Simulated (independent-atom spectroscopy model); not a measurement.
X-ray reflectivity of GaAs / Si

Simulated: specular X-ray reflectivity by Parratt recursion with Névot-Croce roughness and Henke factors; no beam divergence or background; θ is the grazing angle of incidence, not 2θ. Photon energy 17479.3 eV; layers from the top.

```tsv
layer	density (g/cm³)	thickness (nm)	roughness of its top (nm)
GaAs	5.02	7.56	0.32
Si	2.33	substrate	0.46
```

```
θ (°)  log₁₀ R
  0.1    -0.07
 0.15    -0.62
  0.2    -1.20
 0.25    -1.99
  0.3    -2.97
 0.35    -2.83
  0.4    -2.75
 0.45    -2.97
  0.5    -3.45
 0.55    -4.10
  0.6    -3.98
 0.65    -3.80
  0.7    -3.90
 0.75    -4.24
  0.8    -4.76
 0.85    -4.84
  0.9    -4.64
 0.95    -4.66
    1    -4.89
 1.05    -5.29
  1.1    -5.51
 1.15    -5.39
  1.2    -5.36
 1.25    -5.51
  1.3    -5.80
 1.35    -6.07
  1.4    -6.07
 1.45    -6.05
  1.5    -6.14
 1.55    -6.36
  1.6    -6.60
 1.65    -6.70
  1.7    -6.72
 1.75    -6.79
  1.8    -6.95
 1.85    -7.16
  1.9    -7.31
 1.95    -7.38
    2    -7.46
 2.05    -7.59
  2.1    -7.77
 2.15    -7.93
  2.2    -8.04
 2.25    -8.14
  2.3    -8.27
 2.35    -8.42
  2.4    -8.58
 2.45    -8.72
  2.5    -8.84
 2.55    -8.97
```

The reflectivity stays below one half from 0.15° on. Away from its ends the grid shows 5 minima deeper than 0.02 in log₁₀ R, and log₁₀ R is -9.0 at 2.55°.
